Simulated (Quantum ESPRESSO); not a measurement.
# Mg(BH4)2: field gradients at the nuclei

```
MgB2H8
1.0
    4.27702     0.00000     0.00000
   -2.13851     3.70401     0.00000
    0.00000     0.00000     5.36588
Mg B H
1 2 8
Direct
  0.00000   0.00000   0.00000
  0.66667   0.33333   0.79563
  0.33333   0.66667   0.20437
  0.36125   0.18063   0.70876
  0.63875   0.81938   0.29124
  0.81937   0.18063   0.70876
  0.18063   0.81938   0.29124
  0.81938   0.63875   0.70876
  0.18063   0.36125   0.29124
  0.66667   0.33333   0.02296
  0.33333   0.66667   0.97704
```
The cell comes from the Materials Project (a computed structure). It is Mg(BH4)2 in P-3m1; whether this form has been observed was not checked. Stability against distortions was not tested. Forces on the atoms reach 0.17 eV/Å at this level.

Computed: field gradients by the PAW reconstruction of the field gradient on a scalar-relativistic PBE ground state (a modified build of Quantum ESPRESSO, JTH datasets), 30 Ha, k-mesh 6×6×4 through Γ.

| site | site symmetry | Vzz (a.u.) | η_Q | ∣C_Q∣ (MHz) |
|---|---|---|---|---|
| Mg (atom 1) | -3m | -0.057 | 0.00 | 2.67 (²⁵Mg) |
| B (atoms 2, 3) | 3m | -0.035 | 0.00 | 0.34 (¹¹B) |
| H1 (atoms 4, 5, 6, 7, 8, 9) | m | 0.182 | 0.17 | 0.12 (²H) |
| H2 (atoms 10, 11) | 3m | 0.171 | 0.00 | 0.11 (²H) |

Quadrupole moments taken as inputs (sizes, barn, from the tables of PySCF and pymatgen): ²⁵Mg 0.199, ¹¹B 0.0406, ²H 0.00286.

Principal values are ordered |Vxx| ≤ |Vyy| ≤ |Vzz|, η = (Vxx − Vyy)/Vzz, and C_Q = eQVzz/h is given by its size. Cores are frozen. Against all-electron runs on small test molecules, this scheme's |Vzz| missed by +19 % on B, −3 to +1 % on H. Mg had no test against all-electron runs.
